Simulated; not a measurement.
# CsGa and its competing phases

Theory: DFT PBE, scalar-relativistic, plane waves, PAW. Settings: cutoff 420 eV, Γ-centred meshes spaced at most about 0.3 Å⁻¹, and about 0.25 Å⁻¹ or finer for metals (2π included), Gaussian smearing. No spin polarisation.

Energies over the elements count from the elements' standard structures at the same level, with no fitted energy shifts.

All energies are static (0 K, no zero-point motion).

The competitors are the elements and 3 reference phases of this chemical system (from databases or known types: Cs8Ga11, CsGa3, CsGa7), relaxed at the same level; other known phases may be missing.

The candidate was reached from: ordered superstructure of bcc.

Space group P4/nmm:1 (No. 129). a = 3.926 Å, b = 3.926 Å, c = 11.531 Å, α = 90.00°, β = 90.00°, γ = 90.00°
```json
{"atom": "Cs", "site": "2c", "symmetry": "4mm", "x": "0.0000", "y": "0.5000", "z": "0.2212"}
{"atom": "Ga", "site": "2c", "symmetry": "4mm", "x": "0.0000", "y": "0.5000", "z": "0.5423"}
```

Task: Is it stable, and against what?

Result: Not stable. Its formation energy is 0.131 eV/atom. The lowest competing mixture at this composition is this:

```csv
phase,space group,source,share of atoms,ΔE_f (eV/atom)
Cs,-,element,0.1364,-0.0025
Cs8Ga11,R-3c (No. 167),Materials Project,0.8636,-0.161
```

The lowest database cell of Cs (-0.0025) lies slightly below the reference, hence the non-zero entry.

The mixture lies at -0.139 eV/atom, and the candidate lies 0.27 eV/atom above it. The candidate matches no cell in the subsets of the Crystallography Open Database and the Materials Project at hand. A phase this far over the hull is unlikely to be made.
